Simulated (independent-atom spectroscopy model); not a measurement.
## X-ray reflectivity of Co / Si

Simulated: specular X-ray reflectivity by Parratt recursion with Névot-Croce roughness and Henke factors; no beam divergence or background; θ is the grazing angle of incidence, not 2θ. Photon energy 8047.8 eV; layers from the top.

```
layer  density (g/cm³)  thickness (nm)  roughness of its top (nm)
   Co             7.98            8.38                       0.29
   Si             2.33       substrate                       0.37
```

```
θ (°)  log₁₀ R
  0.1    -0.04
 0.15    -0.06
  0.2    -0.09
 0.25    -0.16
  0.3    -0.25
 0.35    -0.37
  0.4    -0.55
 0.45    -0.78
  0.5    -1.11
 0.55    -1.54
  0.6    -2.13
 0.65    -2.70
  0.7    -2.50
 0.75    -2.27
  0.8    -2.18
 0.85    -2.21
  0.9    -2.31
 0.95    -2.50
    1    -2.79
 1.05    -3.19
  1.1    -3.71
 1.15    -3.78
  1.2    -3.44
 1.25    -3.23
  1.3    -3.14
 1.35    -3.15
  1.4    -3.22
 1.45    -3.38
  1.5    -3.62
 1.55    -3.97
  1.6    -4.42
 1.65    -4.54
  1.7    -4.24
 1.75    -4.00
  1.8    -3.89
 1.85    -3.86
  1.9    -3.90
 1.95    -4.02
    2    -4.22
 2.05    -4.51
  2.1    -4.89
 2.15    -5.13
  2.2    -4.94
 2.25    -4.69
  2.3    -4.55
 2.35    -4.49
  2.4    -4.50
 2.45    -4.59
  2.5    -4.74
 2.55    -4.97
```

The reflectivity stays below one half from 0.35° on. Away from its ends the grid shows 4 minima deeper than 0.02 in log₁₀ R, and log₁₀ R is -5.0 at 2.55°.
